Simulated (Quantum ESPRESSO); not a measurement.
```
Cd2SeS
1.0
    4.21187     0.00000     0.00000
   -2.10594     3.64759     0.00000
    0.00000     0.00000     6.87149
S Se Cd
1 1 2
Cartesian
  0.00000   0.00000   0.83493
  0.00000   2.43172   4.30720
  0.00000   0.00000   3.35951
  0.00000   2.43172   0.07399
```

Cell and atoms were relaxed with PBEsol from Materials Project entry mp-1226934, within its symmetry.

Task: What does PBE (stringent potentials; Quantum ESPRESSO, PseudoDojo norm-conserving, 120 Ry, without SOC) give for the electronic structure near the Fermi level?

Result: The PBE gap is direct, 0.80 eV at Γ. Spin-orbit splittings are left out.

The structure is a Materials Project entry; no match was found in the copy of COD used, and its stability was not checked.
